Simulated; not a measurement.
HfRh:
```xyz
2
Lattice="3.2739 0.0000 0.0000 0.0000 3.2739 0.0000 0.0000 0.0000 3.2739" Properties=species:S:1:pos:R:3 pbc="T T T"
Hf     0.0000     0.0000     0.0000
Rh     1.6370     1.6370     1.6370
```

This is the PBE-relaxed structure.

Task: All from the unnamed program at the PBE level (PAW), unless another level is named. Give the highest zone-centre frequency.

Result: 138 cm^-1.

Task: Next, the bulk modulus (Birch–Murnaghan fit)?

Result: 174 GPa.

Task: And the elastic constants (relaxed ions, GPa)?

Result: C11 = 187, C12 = 171, C44 = 55.0.

Space group Pm-3m (CsCl type). The first step of the workflow began from a Materials Project structure, measured or hypothetical; the Crystallography Open Database files this formula in space group No. 221, but the cells were not matched. Its standing as an ambient phase is unchecked. The PBE relaxation kept the symmetry of its start; of distortions, only those at the zone centre were tested. The run is not spin-polarised. As this level gives no gap, shear constants depend on the k-mesh and smearing (Fermi–Dirac, 0.1 eV here). As this level gives no gap, phonon frequencies hold no LO–TO term and depend on the k-mesh and smearing (Fermi–Dirac, 0.1 eV here). Spin–orbit coupling is left out wherever it is not named.

Potentials: the later of the program's two PAW sets.
